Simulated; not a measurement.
TiCdO₃:
```cif
data_Cd6O18Ti6
_chemical_formula_sum 'Ti6 Cd6 O18'
_space_group_name_H-M_alt 'R-3 :H'
_space_group_IT_number 148
_space_group_name_Hall '-R 3'
_cell_length_a 5.23125
_cell_length_b 5.23125
_cell_length_c 14.80132
_cell_angle_alpha 90.000
_cell_angle_beta 90.000
_cell_angle_gamma 120.000
loop_
_atom_site_label
_atom_site_type_symbol
_atom_site_symmetry_multiplicity
_atom_site_Wyckoff_symbol
_atom_site_fract_x
_atom_site_fract_y
_atom_site_fract_z
_atom_site_occupancy
Ti1 Ti 6 c 0.00000 0.00000 0.14958 1
Cd1 Cd 6 c 0.00000 0.00000 0.36343 1
O1 O 18 f 0.34522 0.05614 0.09250 1
```
(The calculation used a cell of 10 atoms; values per cell refer to that cell.)

Relaxed at zero pressure with the unnamed program at the PBEsol level (PAW).

**Question.** The volume is lowered by 9 % and shape and atoms relax at that volume. What pressure results, and how do the axes share the change?

**Answer.** 18.2 GPa; a -1.9 %, b -1.9 %, c -5.4 %; the energy rises by 56 meV/atom.

**Question.** The gap sampled on the k-mesh is 3.03 eV before. And after?

**Answer.** 3.22 eV.

**Question.** Give the new structure.

**Answer.** 
Space group R-3, hexagonal axes (No. 148); a = 5.1309 Å, b = 5.1309 Å, c = 14.0011 Å, α = 90.00°, β = 90.00°, γ = 120.00°

```tsv
atom	site	symmetry	x	y	z
Ti	6c	3.	0.0000	0.0000	0.1493
Cd	6c	3.	0.0000	0.0000	0.3683
O	18f	1	0.3475	0.0610	0.0894
```

The phase is kept; no other phase was compared at this pressure.

The workflow started from a Materials Project entry (that database holds measured and hypothetical structures alike); the Crystallography Open Database files this formula in space group No. 148, but the cells were not matched. Its standing as an ambient phase is unchecked. The PBEsol relaxation kept the symmetry of its start; its stability against distortions is not shown here. The run is not spin-polarised. Scalar-relativistic: spin–orbit coupling is off unless named, which matters more the heavier the elements.

Potentials: the later of the program's two PAW sets.
